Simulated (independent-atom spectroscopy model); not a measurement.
## X-ray reflectivity of V / In₂O₃ / SiO₂

Simulated: specular X-ray reflectivity by Parratt recursion with Névot-Croce roughness and Henke factors; no beam divergence or background; θ is the grazing angle of incidence, not 2θ. Photon energy 8047.8 eV; layers from the top.

```
layer  density (g/cm³)  thickness (nm)  roughness of its top (nm)
    V             5.79              22                       0.81
In₂O₃             6.67            39.5                       0.85
 SiO₂              2.2       substrate                       0.16
```

(θ (°), log₁₀ R): (0.070, -0.02), (0.090, -0.02), (0.110, -0.03), (0.130, -0.04), (0.150, -0.04), (0.170, -0.05), (0.190, -0.06), (0.210, -0.07), (0.230, -0.08), (0.250, -0.10), (0.270, -0.12), (0.290, -0.15), (0.310, -0.20), (0.330, -0.34), (0.350, -0.73), (0.370, -0.85), (0.390, -0.90), (0.410, -1.28), (0.430, -1.31), (0.450, -1.82), (0.470, -1.48), (0.490, -1.82), (0.510, -1.74), (0.530, -1.67), (0.550, -2.29), (0.570, -2.02), (0.590, -2.10), (0.610, -2.86), (0.630, -2.17), (0.650, -2.25), (0.670, -2.90), (0.690, -2.33), (0.710, -2.35), (0.730, -3.25), (0.750, -2.73), (0.770, -2.60), (0.790, -3.50), (0.810, -2.97), (0.830, -2.65), (0.850, -3.17)

The reflectivity stays below one half from 0.33° on. Away from its ends the grid shows 7 minima deeper than 0.02 in log₁₀ R, and log₁₀ R is -3.2 at 0.85°. Above the critical angle this step would barely resolve the fastest fringes.
